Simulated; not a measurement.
IrO2 (rutile)

```xyz
6
Lattice="4.5293 0.0000 0.0000 0.0000 4.5293 0.0000 0.0000 0.0000 3.1798" Properties=species:S:1:pos:R:3 pbc="T T T"
Ir     0.0000     0.0000     0.0000
Ir     2.2646     2.2646     1.5899
O      1.3970     1.3970     0.0000
O      3.6616     0.8677     1.5899
O      0.8677     3.6616     1.5899
O      3.1323     3.1323     0.0000
```

Scan: atom 3 (O, nearest neighbour Ir at 1.976 Å; its periodic images, 3.2 Å or more away, move with it) is displaced towards the nearest neighbour, direction (-0.707, -0.707, 0.000) in Cartesian axes, by s. The other atoms stay.

Computed with PBE (plane waves to 420 eV, PAW, scalar-relativistic). k mesh 8×8×12 (Γ-centred), Fermi-Dirac smearing 0.05 eV. E stands for the smeared free energy. Compression counts positive. With partly filled bands, energies and forces of such displacements shift with the k mesh and the smearing. F∥ is the force on the atom along that direction. IrO2 is run without spin polarisation and with no Hubbard U. IrO2 was relaxed with its symmetry unable to fall. Spin-orbit coupling is left out, though Ir is heavy. The zero of ΔE is the undisplaced structure.

```json
[
 {"s (Å)": "-0.200", "ΔE (meV/cell)": "550", "F∥ (eV/Å)": "5.456", "P (GPa)": "4.9"},
 {"s (Å)": "-0.160", "ΔE (meV/cell)": "353", "F∥ (eV/Å)": "4.382", "P (GPa)": "3.3"},
 {"s (Å)": "-0.120", "ΔE (meV/cell)": "200", "F∥ (eV/Å)": "3.301", "P (GPa)": "2.0"},
 {"s (Å)": "-0.080", "ΔE (meV/cell)": "89", "F∥ (eV/Å)": "2.216", "P (GPa)": "1.0"},
 {"s (Å)": "-0.040", "ΔE (meV/cell)": "23", "F∥ (eV/Å)": "1.120", "P (GPa)": "0.3"},
 {"s (Å)": "0.000", "ΔE (meV/cell)": "0", "F∥ (eV/Å)": "0.004", "P (GPa)": "0.0"},
 {"s (Å)": "0.040", "ΔE (meV/cell)": "23", "F∥ (eV/Å)": "-1.152", "P (GPa)": "0.0"},
 {"s (Å)": "0.080", "ΔE (meV/cell)": "93", "F∥ (eV/Å)": "-2.369", "P (GPa)": "0.4"},
 {"s (Å)": "0.120", "ΔE (meV/cell)": "214", "F∥ (eV/Å)": "-3.680", "P (GPa)": "1.3"},
 {"s (Å)": "0.160", "ΔE (meV/cell)": "389", "F∥ (eV/Å)": "-5.124", "P (GPa)": "2.6"},
 {"s (Å)": "0.200", "ΔE (meV/cell)": "626", "F∥ (eV/Å)": "-6.751", "P (GPa)": "4.4"}
]
```

Summary:

```
Item                                                                                                                                                 Result
--------------------------------------------------------  -------------------------------------------------------------------------------------------------
Energy at s = 0.200 Å                                                                                                                          626 meV/cell
Force along the line at s = -0.200 Å                                                                                                              5.46 eV/Å
Symmetry of the curve                                                                                   not even: the positive side lies higher at ±0.200 Å
Shape of the curve                                                                           a single well with its minimum at or next to zero displacement
Force constant k = d²E/ds² at s = 0 (finite differences)                                                                                         28.3 eV/Å²
Harmonic estimate at the end of the scan                  ½ks² = 566 meV/cell against the computed 626 meV/cell, so the well is stiffer than harmonic there
```

(A displaced cell: forces are minus the slopes of the energy, force constants its curvatures, and phonons follow from these.)
